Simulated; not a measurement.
Given:

Relaxed Sn (space group I4/mmm):

```xyz
2
Lattice="-3.5196 3.5196 4.1457 0.0000 0.0000 4.1457 1.7598 1.7598 -2.0728" Properties=species:S:1:pos:R:3 pbc="T T T"
Sn     0.0000     0.0000     0.0000
Sn    -1.7598     1.7598     2.0728
```

A phonon eigenvector at X = (0.5, 0.5, 0.0) is frozen into this cell: atom i moves by Q times the vector below, so Q is the largest atomic displacement, in Å. The cell is held. (q is in reciprocal vectors of the primitive cell; the cell shown is doubled to hold the pattern.)

```csv
atom,x,y,z
Sn1,-0.707,-0.707,0.000
Sn2,0.707,0.707,0.000
```

The numbers are results of LDA (plane waves to 420 eV, PAW, scalar-relativistic), not measurements. k mesh 19×19×19 (Γ-centred), Fermi-Dirac smearing 0.05 eV. E stands for the smeared free energy. With partly filled bands, energies and forces of such displacements shift with the k mesh and the smearing. Sn was relaxed with its symmetry unable to fall. The relaxation of Sn began in Immm and ended in this group. This cell is a computed structure, not an established form of Sn; the measured ambient cells at hand have space group No. 141 or 227. ΔE is measured from the undisplaced structure.

The scan covers Q from -0.275 to 0.275 Å in 13 points.

Q: Which space group does the distorted structure have?

A: Cmcm (No. 63), lowered from I4/mmm.

Q: Is this a single well or a double well?

A: A double well: the undisplaced structure is a maximum between two minima.

Q: What is the energy change at Q = 0.275 Å?

A: 7.3 meV/cell.

Q: By a smooth curve through the points, how far does the most displaced atom move to reach the deepest minimum?

A: 0.138 Å from zero.

Q: By a smooth curve, how deep is the well, measured from the undisplaced structure?

A: 1.3 meV/cell, cell held fixed.

(For displaced atoms, the force is minus the slope of the energy, and its curvature is a force constant, which sets phonon frequencies.)
